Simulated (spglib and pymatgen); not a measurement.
```
CELL_PARAMETERS angstrom
      1.68430    -5.45126     0.00000
      1.68430     5.45126     0.00000
      0.00000     0.00000     3.35314
ATOMIC_POSITIONS crystal
  Na 0.33931 0.66069 0.75000
  Na 0.66069 0.33931 0.25000
  H  0.04196 0.95804 0.75000
  H  0.95804 0.04196 0.25000
  O  0.86953 0.13047 0.25000
  O  0.13047 0.86953 0.75000
```

Task: Write the same structure as an XYZ file.

Result: 
```xyz
6
Lattice="1.6843 -5.4513 0.0000 1.6843 5.4513 0.0000 0.0000 0.0000 3.3531" Properties=species:S:1:pos:R:3 pbc="T T T"
Na     1.6843     1.7519     2.5149
Na     1.6843    -1.7519     0.8383
H      1.6843     4.9938     2.5149
H      1.6843    -4.9938     0.8383
O      1.6843    -4.0288     0.8383
O      1.6843     4.0288     2.5149
```

Coordinates from mp-23891 of the Materials Project (computed, not measured). By spglib and pymatgen, symprec 0.01 Å.
